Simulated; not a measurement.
Input file for the program:

Input:
```yaml
crystal:
  lattice:
    - [7.3307267717, 0.0, 0.0]
    - [0.0, 7.3307267717, 0.0]
    - [0.0, 0.0, 3.7080383305]
  atoms:
    - { symbol: Zr, position: [0.0, 0.0, 0.0] }
    - { symbol: Zr, position: [0.5, 0.5, 0.0] }
    - { symbol: Zr, position: [0.1766429474, 0.6766429474, 0.5] }
    - { symbol: Zr, position: [0.8233570526, 0.3233570526, 0.5] }
    - { symbol: Zr, position: [0.3233570526, 0.1766429474, 0.5] }
    - { symbol: Zr, position: [0.6766429474, 0.8233570526, 0.5] }
    - { symbol: Ga, position: [0.3773037063, 0.8773037063, 0.0] }
    - { symbol: Ga, position: [0.6226962937, 0.1226962937, 0.0] }
    - { symbol: Ga, position: [0.1226962937, 0.3773037063, 0.0] }
    - { symbol: Ga, position: [0.8773037063, 0.6226962937, 0.0] }
kpoints:
  mp_grid: { grid: [6, 6, 11] }
  band_path:
    path:
      - [[0.0, 0.0, 0.0], [0.0, 0.5, 0.0], [0.5, 0.5, 0.0], [0.0, 0.0, 0.0], [0.0, 0.0, 0.5], [0.0, 0.5, 0.5], [0.5, 0.5, 0.5], [0.0, 0.0, 0.5]]  # Γ-X-M-Γ-Z-R-A-Z
      - [[0.0, 0.5, 0.0], [0.0, 0.5, 0.5]]  # X-R
      - [[0.5, 0.5, 0.0], [0.5, 0.5, 0.5]]  # M-A
    npoints: 12
hamiltonian:
  xc: r2scan
  pseudopotentials: { paw: { folder: ./paw }, kind: paw }
scf:
  n_extra_bands: 20
  convergence: { dr2_threshold: 0.0000000001 }
  occupations: { method: gaussian, width: 0.1 }
checkpoint: { write: metal.run }
output:
  forces: true
  stress: true
  eigenvalues: true
  cutoff_correction: 700 eV
  dos:
    e_range: [-15.0, 12.0]
    de: 0.05
    nscf_kmesh: { grid: [9, 9, 17] }
    projected: { site_lists: { cell: [Ga, Zr] } }
```

Output (shortened):

```
Pseudopotential: Zr, paw, valence charge 12
Pseudopotential: Ga, paw, valence charge 13
Functional definition: r2SCAN
Crystal: 10 atoms, lattice volume = 199.268 Å³
Basis set: ecut = 500 eV, 5029 PW (Γ), exchange–correlation on 216×216×120 points (64 copies of the dense FFT grid, shifted against one another)
Bands: 82, of which v1, the nominal top of the filled ones, is band 62 counted from 1 (61 counted from 0)
Symmetry: 16 space group operations
Space group: P4/mbm (ITA 127), of the structure as read, at distance tolerance 5.8e-5 Å
k-points: 60 of 396
SCF iter   1: F=—  HF=-40337.836801 eV  |F-HF|=—  |Δ(HF+E_count)|=         —  Δρ=4.00e-2  dr2=4.27e0  dr2_τ=5.51e-2  ethr=3.10e-3  ⟨swp⟩=5.3  Hψ=15917  notcnv=0  defer=140
preconditioner: auto → Kerker (q_TF=auto, 2.521 Å⁻¹)
SCF iter   2: F=—  HF=-40337.506606 eV  |F-HF|=—  |Δ(HF+E_count)|=   3.30e-1  Δρ=2.21e-2  dr2=9.09e-1  dr2_τ=2.44e-2  ethr=3.10e-3  ⟨swp⟩=2.0  Hψ=8401  notcnv=0  defer=779
SCF iter   3: F=—  HF=-40337.578550 eV  |F-HF|=—  |Δ(HF+E_count)|=   7.19e-2  Δρ=1.15e-2  dr2=3.00e-1  dr2_τ=6.49e-3  ethr=7.33e-4  ⟨swp⟩=2.0  Hψ=6842  notcnv=0  defer=779
SCF iter   4: F=—  HF=-40337.622031 eV  |F-HF|=—  |Δ(HF+E_count)|=   4.35e-2  Δρ=4.22e-3  dr2=1.53e-2  dr2_τ=1.16e-3  ethr=2.42e-4  ⟨swp⟩=2.0  Hψ=6842  notcnv=0  defer=779
SCF iter   5: F=—  HF=-40337.628204 eV  |F-HF|=—  |Δ(HF+E_count)|=   6.17e-3  Δρ=9.63e-4  dr2=2.33e-3  dr2_τ=5.10e-4  ethr=1.23e-5  ⟨swp⟩=3.0  Hψ=8283  notcnv=0  defer=779
SCF iter   6: F=—  HF=-40337.628242 eV  |F-HF|=—  |Δ(HF+E_count)|=   3.85e-5  Δρ=2.43e-4  dr2=8.30e-5  dr2_τ=6.75e-6  ethr=1.88e-6  ⟨swp⟩=3.0  Hψ=7026  notcnv=0  defer=779
SCF iter   7: F=—  HF=-40337.628341 eV  |F-HF|=—  |Δ(HF+E_count)|=   9.83e-5  Δρ=9.46e-5  dr2=1.33e-5  dr2_τ=1.42e-6  ethr=6.69e-8  ⟨swp⟩=2.0  Hψ=6500  notcnv=0  defer=779
SCF iter   8: F=—  HF=-40337.628339 eV  |F-HF|=—  |Δ(HF+E_count)|=   2.04e-6  Δρ=1.54e-5  dr2=5.33e-7  dr2_τ=2.68e-8  ethr=1.07e-8  ⟨swp⟩=2.0  Hψ=7841  notcnv=0  defer=779
SCF iter  11: F=-40337.628630 eV  HF=-40337.628630 eV  |F-HF|=7.28e-12  |Δ(HF+E_count)|=  4.07e-10  Δρ=1.79e-7  dr2=8.83e-11  dr2_τ=7.69e-12  ethr=1.00e-12  ⟨swp⟩=9.2  Hψ=24442  notcnv=0
SCF 1 converged in 11 iterations: F = -40337.628630 eV  dr2 = 8.83e-11
NSCF: frozen V_eff on 111 k-points
NSCF: frozen V_eff on 135 k-points
SCF converged after 11 iterations
Free energy (F): -40337.628630 eV
Harris-Foulkes:  -40337.628630 eV  (|F-HF|=7.28e-12)
Internal energy: -40337.578397 eV  (E = F + TS)
E sigma→0 (E₀):  -40337.603514 eV
Entropy (-TS):   -0.050234 eV (-5.023 meV/atom)
Estimated correction to a cutoff of 700 eV: -0.021248 eV
Fermi energy:    13.027950 eV
--- Per-component energies (eV) ---
  E_band       = -640.674657
  E_kinetic    = 2339.668590
  E_local      = -8740.805572  (includes V_loc(G=0)·N_el)
  E_nonlocal   = 74.000784
  E_hartree    = 4645.267082
  E_xc         = -1125.288831
  E_vxc        = -1447.296337  (∫ρ·V_xc dr)
  E_paw        = -25900.604967  (= ΣΔE_a)
  E_vpaw       = -2241.342028  (= ΣTr[D̂ρ^β])
  E_aug_tail   = 0.000076  (compensation charges beyond the density's cutoff)
  E_vtau       = 84.565581  (kinetic-family band-sum trace: ∫τ·v_τ [+ j·A + Jᵃ·Aᵃ] dr)
  E_ewald      = -11626.214845
  E_core_change = -3.600712  (= ΣΔE_core)
  E_smearing   = -0.050234  (= −TS)
  E_closure    = 0.000000  (closes the sum)
  Σ components = -40337.628630   (vs F -40337.628630, Δ=0.00e0)
  [band-id]    e_kinetic+e_local+e_nonlocal+2·e_hartree+e_vxc+e_vpaw+e_augmentation_tail+e_vtau = -640.674743   (vs E_band -640.674657, Δ=-8.55e-5)
--- Forces (eV/Å), atoms counted from 1 ---
  atom   1  Zr     0.00000000     0.00000000     0.00000000
  atom   2  Zr     0.00000000     0.00000000     0.00000000
  atom   3  Zr     0.00005228     0.00005228     0.00000000
  atom   4  Zr    -0.00005228    -0.00005228     0.00000000
  atom   5  Zr    -0.00005228     0.00005228     0.00000000
  atom   6  Zr     0.00005228    -0.00005228     0.00000000
  atom   7  Ga     0.00036938     0.00036938     0.00000000
  atom   8  Ga    -0.00036938    -0.00036938     0.00000000
  atom   9  Ga    -0.00036938     0.00036938     0.00000000
  atom  10  Ga     0.00036938    -0.00036938     0.00000000
  max |Σ_I F_I| component: 2.60e-18 eV/Å
--- Stress (GPa, compression-positive) ---
        0.000028       0.000000       0.000000
        0.000000       0.000028       0.000000
        0.000000       0.000000      -0.000632
  P = ⅓ Tr σ = -0.0002 GPa (-0.002 kbar)
--- Band table (eV; the first three rows and the last of 60) ---
  k-point 0: bands = ["-37.2238", "-37.1800", "-37.1460", "-37.1460", "-37.1452", "-37.1127", "-14.7798", "-14.7798", "-14.6002", "-14.5787", "-14.5556", "-14.5556", "-14.5202", "-14.4854", "-14.4402", "-14.4241", "-14.4044", "-14.4044", "-14.4033", …
  k-point 1: bands = ["-37.2210", "-37.1794", "-37.1453", "-37.1453", "-37.1445", "-37.1142", "-14.7681", "-14.7681", "-14.5977", "-14.5879", "-14.5763", "-14.5719", "-14.5719", "-14.4825", "-14.4265", "-14.4265", "-14.4230", "-14.4152", "-14.3929", …
  k-point 2: bands = ["-37.2131", "-37.1777", "-37.1435", "-37.1435", "-37.1427", "-37.1186", "-14.7346", "-14.7346", "-14.6602", "-14.6160", "-14.6160", "-14.6086", "-14.5909", "-14.4792", "-14.4470", "-14.4376", "-14.4376", "-14.4197", "-14.3400", …
  k-point 59: bands = ["-37.1729", "-37.1729", "-37.1424", "-37.1424", "-37.1367", "-37.1367", "-14.7634", "-14.7634", "-14.7480", "-14.7480", "-14.5505", "-14.5505", "-14.5214", "-14.5214", "-14.5176", "-14.5176", "-14.4333", "-14.4333", "-14.4258", …
```

Cost: around 6 core-minutes (rough) on shared cores.

The first step of the workflow began from a Materials Project structure, measured or hypothetical; the Crystallography Open Database files this formula in space group No. 127, but the cells were not matched. Its standing as an ambient phase is unchecked. Symmetry was held in the r²SCAN relaxation; whether a distortion lowers the energy is not shown. The run is not spin-polarised. Scalar-relativistic: spin–orbit coupling is off unless named, which matters more the heavier the elements.

Potentials: the earlier of the program's two PAW sets. The files were generated under PBE; for other functionals the program regenerates the frozen cores, and for LDA and PBEsol the local potential too.

The program is a plane-wave DFT code.
